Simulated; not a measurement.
A distorted cell of SbSI (space group Pnma):

```xyz
12
Lattice="9.0149 0.0000 0.0000 0.0000 4.1707 0.0000 0.0000 0.0000 10.6490" Properties=species:S:1:pos:R:3 pbc="T T T"
Sb     5.4244     3.1281     4.0028
Sb     3.5905     1.0427     6.6463
Sb     8.0979     1.0427     9.3273
Sb     0.9170     3.1281     1.3218
S      7.6555     3.1281     0.3806
S      1.3594     1.0427    10.2684
S      5.8669     1.0427     5.7051
S      3.1481     3.1281     4.9439
I      0.1653     3.1281     7.2767
I      8.8496     1.0427     3.3723
I      4.3421     1.0427     1.9522
I      4.6728     3.1281     8.6968
```

These are r2SCAN (plane waves to 500 eV, PAW, scalar-relativistic) values and carry that method's errors. k mesh 3×7×3 (Γ-centred), Fermi-Dirac smearing 0.05 eV. Energies are smeared free energies. Compression counts positive. SbSI was relaxed with its symmetry unable to fall. Spin-orbit coupling is left out, though I and Sb are heavy.

Problem. Give the stress tensor in GPa and the pressure.

Solution. 
```
  -0.35     0.00     0.00
   0.00    -0.95     0.00
   0.00     0.00    -0.41
```
The pressure, a third of the trace, is -0.57 GPa.

Problem. It is the relaxed cell scaled evenly to V/V₀ = 1.045, atoms relaxed where free. What is its energy relative to the relaxed cell?

Solution. 2.8 meV/atom.

(A scan under strain: stresses follow from slopes of the energy per volume, elastic moduli from its curvatures.)
